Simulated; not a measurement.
NbC:
```xyz
2
Lattice="0.0000 2.2408 2.2408 2.2408 0.0000 2.2408 2.2408 2.2408 0.0000" Properties=species:S:1:pos:R:3 pbc="T T T"
Nb     0.0000     0.0000     0.0000
C      2.2408     2.2408     2.2408
```

Relaxed with r²SCAN. Special points in fractions of this cell's reciprocal vectors: Γ (0.000, 0.000, 0.000); X (0.500, 0.000, 0.500); U (0.625, 0.250, 0.625); K (0.375, 0.375, 0.750); L (0.500, 0.500, 0.500); W (0.500, 0.250, 0.750).

Q: List the band energies nearest the Fermi level at these points for plane-wave PAW r²SCAN.

A: In eV from the Fermi level; about four levels below and three above (degenerate sets whole), none deeper than 8.9 eV; … stands for higher levels left out; points with the same levels are listed once.

| k | below | above |
|---|---|---|
| Γ | -1.28 -1.28 -1.28 -0.30 -0.30 -0.30 | … |
| X | -4.17 -4.08 -1.46 -1.46 | 2.02 3.35 3.35 |
| U | -5.33 -4.42 -3.71 -0.27 | 2.60 3.56 5.74 |
| L | -7.82 -5.38 -5.38 | 2.24 2.24 3.76 |
| W | -4.88 -4.55 -4.55 | 1.63 1.63 3.36 |

Space group Fm-3m (rock salt). Symmetry was held in the r²SCAN relaxation; of distortions, only those at the zone centre were tested. The run is not spin-polarised. Scalar-relativistic: spin–orbit coupling is off unless named, which matters more the heavier the elements.

Potentials: the later of the program's two PAW sets.
